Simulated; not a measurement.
CePb₃ (Cu3Au type, Pm-3m), PBE in a plane-wave PAW code, all energies at zero smearing, with the estimated change up to a 700 eV cutoff added, with one set of potentials and settings (totals compare only within such a set). Cell of 4 atoms (1 Ce, 3 Pb): -42296.269 eV.

| element | reference phase | E (eV/atom) |
|---|---|---|
| Ce | Fm-3m, 1 atoms in the cell | -6575.5970 |
| Pb | Fm-3m, 1 atoms in the cell | -11906.4191 |

Formation energy per atom, worked out: (-42296.269 − 1×(-6575.5970) − 3×(-11906.4191))/4 = -0.354 eV/atom (-34 kJ per mol of atoms), at 0 K, without zero-point energy or fitted corrections.

The workflow started from a Materials Project entry (that database holds measured and hypothetical structures alike); the Crystallography Open Database files this formula in space group No. 221, but the cells were not matched. Whether it is the stable phase at ambient conditions was not checked. Symmetry was held in the PBE relaxation; whether a distortion lowers the energy is not shown. Magnetic state: ferromagnetic, chosen from 3 collinear starts compared on coarse meshes (ties went to the first, and starts can fall back to one state), not a proven ground state. Caveat: open 4f shells can settle in a state that is not the lowest. No Hubbard U is applied. The references are the lowest solids computed at this level, not always the standard phases. Scalar-relativistic: spin–orbit coupling is off unless named, which matters more the heavier the elements.

Potentials: the later of the program's two PAW sets.
